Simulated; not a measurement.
Ba₈P₅Br: checking a database structure before trusting its electric field gradients

The cell is a Materials Project structure (computed, not necessarily an observed phase), taken as it stands.

Space group I-4 (No. 82); a = 9.9220, c = 9.8498 Å.

| site | Wyckoff | site symmetry | x | y | z |
| --- | --- | --- | --- | --- | --- |
| Ba1 | 8g | 1 | 0.1916 | 0.0637 | 0.1820 |
| Ba2 | 8g | 1 | 0.3305 | 0.0769 | 0.5614 |
| P9 | 8g | 1 | 0.1307 | 0.7446 | 0.1257 |
| P12 | 2d | -4.. | 0.5000 | 0.0000 | 0.2500 |
| Br | 2b | -4.. | 0.0000 | 0.0000 | 0.5000 |

One atom of each set is listed; the run and its k-mesh use a cell of 14 atoms with edges of 8.57, 8.57, 8.57 Å.

Method: Kohn–Sham DFT, PBE, plane waves and PAW, scalar-relativistic, 420 eV cutoff, Γ-centred 4×4×4 k-points, Fermi–Dirac smearing 0.02 eV.

Q: Do the atoms and the cell lie near the calculated equilibrium?

A: Nearly. The largest force is 0.11 eV/Å, on atom 1 (Ba: 5 P at 3.17–3.76 Å, 1 Br at 3.72 Å; also 4 Ba at 3.77–4.05 Å), and the pressure is -0.4 GPa.

The run behind this (14 atoms in its input) took 1.9 min on one thread of AMD EPYC 7R43 (Zen 3). Command: `dft run input.yaml --threads 1 --pin off --max-ram 2560MiB --backend cpu --events-out ev --progress --plain --runs-dir out`. The host was shared, so the time is rough. The program was a development build.
